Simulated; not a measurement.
Free-standing sheets of Bi, polar puckered (GeS)-type layer and CrI3, honeycomb of octahedra layer are relaxed with r²SCAN+D4 (plane waves, PAW). Aligned at the vacuum level, what band offsets and what type of junction result?

Bi: VBM -3.69, CBM -3.65 eV; CrI3: VBM -6.11, CBM -4.60 eV. Valence offset 2.43 eV (Bi higher), conduction offset 0.95 eV (CrI3 lower): type III (broken gap).

Natural alignment of Kohn–Sham levels: no interface dipole, strain or quasiparticle shift.

Spin orders computed, not proven ground states: CrI3, honeycomb of octahedra layer ferromagnetic. All cells were relaxed under the symmetry of their starts (and spin orders); stability against distortions was not tested throughout. Scalar-relativistic: spin–orbit coupling is off unless named, which matters more the heavier the elements. Constructed layers (a layer type filled with these elements): Bi, polar puckered (GeS)-type layer.

Potentials: the later of the program's two PAW sets.
